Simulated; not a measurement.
An input:

Input:
```yaml
crystal:
  lattice:
    - [3.1172433378, 0.0, 0.0]
    - [0.0, 4.563465809, 0.0]
    - [0.0, 0.0, 9.3062377853]
  atoms:
    - { symbol: Te, position: [0.5, 0.5528583709, 0.7639033468] }
    - { symbol: Te, position: [0.5, 0.4471416291, 0.2639033468] }
    - { symbol: Te, position: [0.5, 0.9475337726, 0.0060966532] }
    - { symbol: Te, position: [0.5, 0.0524662274, 0.5060966532] }
kpoints:
  mp_grid: { grid: [13, 9, 5] }
hamiltonian:
  xc: r2scan
  dispersion: d4
  pseudopotentials: { kind: paw }
scf:
  occupations: { method: gaussian, width: 0.05 }
relax:
  f_tol: 0.002
  max_steps: 60
  cell: { stress_tol: 0.008 }
output: { eigenvalues: true }
```

Task: How many symmetry operations and irreducible k-points will the run report?

Result: 4 operations, 105 of 585 k-points.

Task: With a cutoff of 500 eV, how many plane waves at Γ?

Result: 3343.

It took around 12 core-minutes (rough) on shared server cores.

Space group Pbam. The first step of the workflow began from a Materials Project structure, measured or hypothetical; the Crystallography Open Database copy checked does not list it. It is not the phase usual at ambient conditions (space group No. 152). The r²SCAN+D4 relaxation kept the symmetry of its start; whether a distortion lowers the energy is not shown. Point labels and valley counts follow the cell and symmetry of the run, lower than the named group. Scalar-relativistic: spin–orbit coupling is off unless named, which matters more the heavier the elements.

Potentials: the later of the program's two PAW sets.

The program is a plane-wave DFT code.
